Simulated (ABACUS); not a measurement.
A self-consistent single point of SiC (F-43m, 2 atoms in the cell; from Materials Project mp-8062).

```xyz
2
Lattice="0.0000 2.1770 2.1770 2.1770 0.0000 2.1770 2.1770 2.1770 0.0000" Properties=species:S:1:pos:R:3 pbc="T T T"
Si     1.0885     1.0885     1.0885
C      0.0000     0.0000     0.0000
```

All values come from this method and carry its errors: PBE, numerical atomic orbitals TZP (confined pseudo-atomic orbitals with Gaussian additions; energy shift 0.01 Ry), PseudoDojo 0.5 standard norm-conserving PBE (tails mended) pseudopotentials (ABACUS).

ABACUS settings:

| setting | value |
|---|---|
| basis | TZP numerical atomic orbitals, energy shift 0.01 Ry |
| KPT | Gamma 13 13 13 0 0 0 |
| basis_type | lcao |
| dft_functional | PBE |
| ecutwfc | 100 Ry |
| smearing_method | fixed |
| potentials | PseudoDojo 0.5 standard norm-conserving PBE (tails mended) |
| symmetry | 1 |
| symmetry_prec | 1e-05 |
| ks_solver | scalapack_gvx |
| scf_nmax | 100 |
| scf_thr | 1.0e-07 |
| mixing_type | broyden |
| mixing_beta | 0.4 |

Results:

- Number of valence electrons = 8
- Number of bands = 14
- Number of k-points after the program's reduction = 84
- Size of the basis = 34
- Number of SCF iterations = 11
- Free energy E − TS = -279.2181 eV
- Pressure = 5.86 GPa

Stress (GPa, positive for compression):
```
5.86  0.00  0.00
0.00  5.86  0.00
0.00  0.00  5.86
```

The atom-centred basis is finite, which shifts total energies and pressures against plane waves. The structure comes from a collection of computed structures, made at another level of theory; the collection holds predicted forms beside known ones.

Cost on one core: around 17 core-seconds (rough).

The atomic orbitals were generated for these runs; they are not ABACUS's published sets and were checked against plane waves on a few crystals only.

“Tails mended”: in these copies of the files the far tail of each local potential was reset to the Coulomb form.
